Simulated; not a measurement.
A run. Input:

Input:
```yaml
crystal:
  lattice:
    - [-1.724324, 1.724324, 5.837713]
    - [1.724324, -1.724324, 5.837713]
    - [1.724324, 1.724324, -5.837713]
  atoms:
    - { symbol: Ta, position: [0.5, 0.5, 0.0] }
    - { symbol: Ta, position: [0.25, 0.75, 0.5] }
    - { symbol: As, position: [0.916, 0.916, 0.0] }
    - { symbol: As, position: [0.666, 0.166, 0.5] }
kpoints:
  mp_grid: { grid: [10, 10, 10] }
basis: { xc_grid: 2 }
hamiltonian:
  xc: pbesol
  pseudopotentials: { kind: paw }
scf:
  occupations: { method: gaussian, width: 0.05 }
relax:
  f_tol: 0.02
  max_steps: 150
  cell: {}
output: { eigenvalues: true }
```

Output (shortened):

```
basis.fft_grid_basis auto: the FFT boxes are laid along the combinations [[1, 0, 1], [0, 1, 1], [0, 0, 1]] of the cell's own vectors, 3.449, 3.449 and 6.327 Å …
Pseudopotential: Ta, paw, valence charge 13
Pseudopotential: As, paw, valence charge 15
Functional definition: PBEsol
Crystal: 4 atoms, lattice volume = 69.429 Å³
Basis set: ecut = 420 eV, 1371 PW (Γ), FFT grids on a1+a3, a2+a3, a3, exchange–correlation on 48×48×90 points (8 copies of the dense FFT grid, shifted against one another)
Bands: 34, of which v1, the nominal top of the filled ones, is band 28 counted from 1 (27 counted from 0)
Symmetry: 8 space group operations
Space group: I41md (ITA 109), of the structure as read, at distance tolerance 4.1e-5 Å
k-points: 102 of 1000 (time reversal used)
SCF 1 converged in 7 iterations: F = -29241.475794 eV  dr2 = 7.69e-9
relax step   1: F+E_penalty+E_count = -29241.47579434 eV  Δ(F+E_penalty+E_count) = +0.000e0 eV  max|allowed force component| = 2.552e-1 eV/Å  Δτ_max = 0.0000 Å  P = -3.456 GPa  Ω = 69.429 Å³  (7 SCF iters, dr2 threshold 1.00e-7 eV, accepted)
Crystal: 4 atoms, lattice volume = 66.441 Å³
Basis set: ecut = 420 eV, 1299 PW (Γ), FFT grids on a1+a3, a2+a3, a3, exchange–correlation on 48×48×90 points (8 copies of the dense FFT grid, shifted against one another)
SCF 2 converged in 6 iterations: F = -29241.468634 eV  dr2 = 1.06e-7
relax step   2: F+E_penalty+E_count = -29241.46863425 eV  Δ(F+E_penalty+E_count) = +7.160e-3 eV  max|allowed force component| = 1.958e-1 eV/Å  Δτ_max = 0.0222 Å  P = +4.834 GPa  Ω = 66.441 Å³  energy of the carried Pulay correction = +7.850e-4 eV  (6 SCF …
Crystal: 4 atoms, lattice volume = 68.132 Å³
Basis set: ecut = 420 eV, 1363 PW (Γ), FFT grids on a1+a3, a2+a3, a3, exchange–correlation on 48×48×90 points (8 copies of the dense FFT grid, shifted against one another)
SCF 3 converged in 8 iterations: F = -29241.496367 eV  dr2 = 5.13e-12
relax step   3: F+E_penalty+E_count = -29241.49636748 eV  Δ(F+E_penalty+E_count) = -2.057e-2 eV  max|allowed force component| = 2.362e-2 eV/Å  Δτ_max = 0.0104 Å  P = -0.062 GPa  Ω = 68.132 Å³  energy of the carried Pulay correction = +3.367e-4 eV  (8 SCF iters, accepted)
Crystal: 4 atoms, lattice volume = 68.109 Å³
SCF 4 converged in 6 iterations: F = -29241.496424 eV  dr2 = 5.94e-12
relax step   4: F+E_penalty+E_count = -29241.49642379 eV  Δ(F+E_penalty+E_count) = -5.632e-5 eV  max|allowed force component| = 6.757e-4 eV/Å  Δτ_max = 0.0011 Å  P = -0.008 GPa  Ω = 68.109 Å³  energy of the carried Pulay correction = +3.426e-4 eV  (6 SCF …
Crystal: 4 atoms, lattice volume = 68.109 Å³
SCF 5 converged in 6 iterations: F = -29241.496095 eV  dr2 = 4.17e-14
relax step   5: F+E_penalty+E_count = -29241.49609479 eV  Δ(F+E_penalty+E_count) = +3.290e-4 eV  max|allowed force component| = 6.753e-4 eV/Å  Δτ_max = 0.0000 Å  P = -0.012 GPa  Ω = 68.109 Å³  stress off target by 1.74e-2 GPa  SCF on the basis re-selected at …
SCF converged after 6 iterations
Free energy (F): -29241.496095 eV
Harris-Foulkes:  -29241.496095 eV  (|F-HF|=0.00e0)
Internal energy: -29241.495373 eV  (E = F + TS)
E sigma→0 (E₀):  -29241.495734 eV
Entropy (-TS):   -0.000721 eV (-0.180 meV/atom)
Fermi energy:    17.291355 eV
--- Per-component energies (eV) ---
  E_band       = -536.929897
  E_kinetic    = 945.763446
  E_local      = -3991.658309  (includes V_loc(G=0)·N_el)
  E_nonlocal   = -1300.689520
  E_hartree    = 2076.713929
  E_xc         = -595.137166
  E_vxc        = -571.273564  (∫ρ·V_xc dr)
  E_paw        = -20133.650479  (= ΣΔE_a)
  E_vpaw       = 227.499915  (= ΣTr[D̂ρ^β])
  E_aug_tail   = 0.000278  (compensation charges beyond the density's cutoff)
  E_ewald      = -6245.197703
  E_core_change = 2.360150  (= ΣΔE_core)
  E_smearing   = -0.000721  (= −TS)
  E_closure    = 0.000000  (closes the sum)
  Σ components = -29241.496095   (vs F -29241.496095, Δ=0.00e0)
--- Forces (eV/Å), atoms counted from 1 ---
  atom   1  Ta     0.00000000     0.00000000     0.00067527
  atom   2  Ta     0.00000000     0.00000000     0.00067527
  atom   3  As     0.00000000     0.00000000    -0.00067527
  atom   4  As     0.00000000     0.00000000    -0.00067527
  max |Σ_I F_I| component: 1.40e-9 eV/Å
--- Stress (GPa, compression-positive) ---
       -0.017365       0.000000       0.000000
        0.000000      -0.017365       0.000000
        0.000000       0.000000      -0.001707
  P = ⅓ Tr σ = -0.0121 GPa (-0.121 kbar)
--- Band table (eV; the first three rows and the last of 102) ---
  k-point 0: bands = ["-50.9059", "-50.8940", "-18.4325", "-18.4325", "-18.3993", "-18.3966", "-18.3838", "-18.3818", "-18.3811", "-18.3811", "-18.3790", "-18.3690", "-17.5275", "-17.4485", "-17.4485", "-17.3175", "-17.3175", "-17.2518", "3.1705", "5.7852", …
  k-point 1: bands = ["-50.9047", "-50.8934", "-18.4368", "-18.4345", "-18.3986", "-18.3941", "-18.3924", "-18.3884", "-18.3802", "-18.3787", "-18.3724", "-18.3688", "-17.5183", "-17.4630", "-17.4597", "-17.3342", "-17.3244", "-17.2508", "3.4422", "5.8873", …
  k-point 2: bands = ["-50.9014", "-50.8919", "-18.4479", "-18.4316", "-18.4085", "-18.4064", "-18.3929", "-18.3897", "-18.3769", "-18.3764", "-18.3676", "-18.3673", "-17.5212", "-17.4901", "-17.4672", "-17.3744", "-17.3451", "-17.2505", "4.1731", "6.0870", …
  k-point 101: bands = ["-50.8999", "-50.8999", "-18.4392", "-18.4392", "-18.3946", "-18.3946", "-18.3828", "-18.3828", "-18.3780", "-18.3780", "-18.3724", "-18.3724", "-17.4650", "-17.4650", "-17.3908", "-17.3908", "-17.3028", "-17.3028", "4.2101", "4.2101", …
--- Relaxed structure (4 steps of the walk, 3 accepted, 1 SCFs on fresh bases) ---
  F+E_penalty+E_count = -29241.49609479 eV   max|allowed force component| = 6.753e-4 eV/Å   (the final SCF, on the basis selected at the relaxed cell)
  cell:  # Å, volume = 68.1089 Å³
    - [-1.7138076635040798, 1.7138076635040798, 5.797218791298477]
    - [1.7138076635040798, -1.7138076635040798, 5.797218791298477]
    - [1.7138076635040798, 1.7138076635040798, -5.797218791298477]
  atoms:
    - { symbol: Ta, position: [0.49901310814046546, 0.49901310814046546, 0.0] }
    - { symbol: Ta, position: [0.24901310814046557, 0.7490131081404655, 0.5] }
    - { symbol: As, position: [0.9169868918595345, 0.9169868918595345, 0.0] }
    - { symbol: As, position: [0.6669868918595345, 0.1669868918595345, 0.5] }
```

Cost: around 110 core-seconds (rough) on shared cores.

Space group I4_1md. Symmetry was held in the PBEsol relaxation. No spin polarisation was allowed. Spin–orbit coupling is left out wherever it is not named.

Potentials: the later of the program's two PAW sets.

The program is a plane-wave DFT code.
